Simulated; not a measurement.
Ca3PN:
```
Ca3PN
1.0
    4.69929     0.00000     0.00000
    0.00000     4.69929     0.00000
    0.00000     0.00000     4.69929
Ca P N
3 1 1
Cartesian
  2.34964   0.00000   2.34964
  0.00000   2.34964   2.34964
  2.34964   2.34964   0.00000
  0.00000   0.00000   0.00000
  2.34964   2.34964   2.34964
```

Relaxed with r²SCAN.

### Question
Give the Bader charges and basin volumes of the independent atoms, DFT-r²SCAN with PAW potentials.

### Answer


```
atom  Bader charge (e)  Bader volume (Å³)
----  ----------------  -----------------
Ca1              +1.40               14.0
P4               -2.15               43.5
N5               -2.05               18.3
```

Space group Pm-3m (anti-perovskite). The workflow started from a Materials Project entry (that database holds measured and hypothetical structures alike); the Crystallography Open Database files this formula in space group No. 221, but the cells were not matched. Whether it is the stable phase at ambient conditions was not checked. The r²SCAN relaxation kept the symmetry of its start; its stability against distortions is not shown here.

Potentials: the later of the program's two PAW sets.
